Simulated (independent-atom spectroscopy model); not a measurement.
Calculated thin-foil intensities (RBEB ionisation, xraylib yields and rates) for an ideal detector. Only a fixed set of main lines is modelled (Kα, Kβ; from Sc Lℓ, Lη, Lα, Lβ1-4,6,15, Lγ1-3; from Gd Mα and Mβ, which are rough), and Siegbahn partners within 80 eV are merged at their weighted mean. Lines under 0.5 % are left out. Conditions: 80 keV beam, spectrum up to 10 keV.

Problem. Which composition gives this spectrum?

```
energy (keV)  relative intensity
       0.678                 4.4
       0.693                 1.2
       0.776                50.0
       0.791                14.3
       0.866                 2.8
       1.348                64.1
       1.388                22.7
       1.740               100.0
       1.836                 2.8
       5.943                 2.0
       6.716                47.4
       6.790                0.54
       6.925                50.1
       7.471                 3.9
       7.526                20.6
       7.649                 6.8
       7.653                 5.4
       7.910                 8.0
       8.757                 3.6
       9.072                 2.3
```

In this model the signal per atom, relative to the largest, is 0.781 for the peak at 6.925, 1.00 for the peak at 1.348, 0.780 for the peak at 1.740.

A. Ho₃Co₂Si₃
B. HoCoSi₂
C. Ho₃Co₂Si₇
D. HoCo₂Si₂

Solution. B. Assignments: 0.678 Co Lℓ, 0.693 Co Lη, 0.776 Co Lα1,2, 0.791 Co Lβ1, 0.866 Co Lβ3,4, 1.348 Ho Mα1,2, 1.388 Ho Mβ, 1.740 Si Kα1,2, 1.836 Si Kβ1,3, 5.943 Ho Lℓ, 6.716 Ho Lα1,2, 6.790 Ho Lη, 6.925 Co Kα1,2, 7.471 Ho Lβ4, 7.526 Ho Lβ1, 7.649 Co Kβ1,3, 7.653 Ho Lβ3, 7.910 Ho Lβ2,15, 8.757 Ho Lγ1, 9.072 Ho Lγ2,3. Intensity over signal per atom gives Co 50.1/0.781 ≈ 64, Ho 64.1/1.00 ≈ 64, Si 100.0/0.780 ≈ 130, in the ratio 1 : 1 : 2.
